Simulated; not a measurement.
Here is the system:

InSb:
Space group R-3m, hexagonal axes (No. 166); a = b = 4.3185 Å, c = 10.7959 Å, α = β = 90.00°, γ = 120.00°

| atom | site | symmetry | x | y | z |
|---|---|---|---|---|---|
| In | 3b | -3m | 0.0000 | 0.0000 | 0.5000 |
| Sb | 3a | -3m | 0.0000 | 0.0000 | 0.0000 |
(The calculation used a cell of 2 atoms; values per cell refer to that cell.)

This is the PBE-relaxed structure.

Question: All from PBE (plane waves, PAW), unless another level is named. Predict the electronic character.

Answer: metallic (no gap).

Question: And the formation energy from the elements (no fitted shifts)?

Answer: 2.0 kJ/mol of atoms.

Question: Next, the density of states at the Fermi level?

Answer: 0.66 states/eV per atom (mean over ±0.08 eV).

The cell is a constructed one: a structure type filled with these elements; the Crystallography Open Database copy checked does not list it. It is not the phase usual at ambient conditions (space group No. 216). The cell lies within 0.15 Å of space group Fm-3m (rock salt), so the lower symmetry may be a remainder of the relaxation. Symmetry was held in the PBE relaxation; its stability against distortions is not shown here. The references are the lowest solids computed at this level, not always the standard phases. Scalar-relativistic: spin–orbit coupling is off unless named, which matters more the heavier the elements.

Potentials: the later of the program's two PAW sets.
